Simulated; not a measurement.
Data:

Relaxed MgSe (rock salt):

```yaml
crystal:
  lattice:
    - [0.00000, 2.73611, 2.73611]
    - [2.73611, 0.00000, 2.73611]
    - [2.73611, 2.73611, 0.00000]
  atoms:
    - { symbol: Se, position: [0.00000, 0.00000, 0.00000] }
    - { symbol: Mg, position: [0.50000, 0.50000, 0.50000] }
```

In each cell atom 1 (Se, nearest neighbour Mg at 2.736 Å; its periodic images, 3.9 Å or more away, move with it) moves by s·(0.000, 0.000, 1.000) (along Cartesian z), the rest being held.

Calculation: r2SCAN (plane waves to 500 eV, PAW, scalar-relativistic). k mesh 8×8×8 (Γ-centred), Fermi-Dirac smearing 0.05 eV. The energy includes the smearing's −TS. MgSe was relaxed with its symmetry unable to fall. ΔE is measured from the undisplaced structure.

The scan covers s from -0.550 to 0.550 Å in 11 points.

Problem. Is the energy the same for equal positive and negative displacements?

Solution. Even: the same for both signs. With its periodic images moving along, the atom's site symmetry in this cell is m-3m.

Problem. What is the energy change at s = 0.550 Å?

Solution. 688 meV/cell.

Problem. What force acts on the atom along the line at s = -0.550 Å?

Solution. 3.84 eV/Å.

Problem. What is the force constant k = d²E/ds² of this move at s = 0?

Solution. 2.27 eV/Å².

Problem. With two atoms in the cell this is the zone-centre optical mode. What wavenumber follows (transverse: no LO-TO term)?

Solution. 182 cm⁻¹.

(A displaced cell: forces are minus the slopes of the energy, force constants its curvatures, and phonons follow from these.)
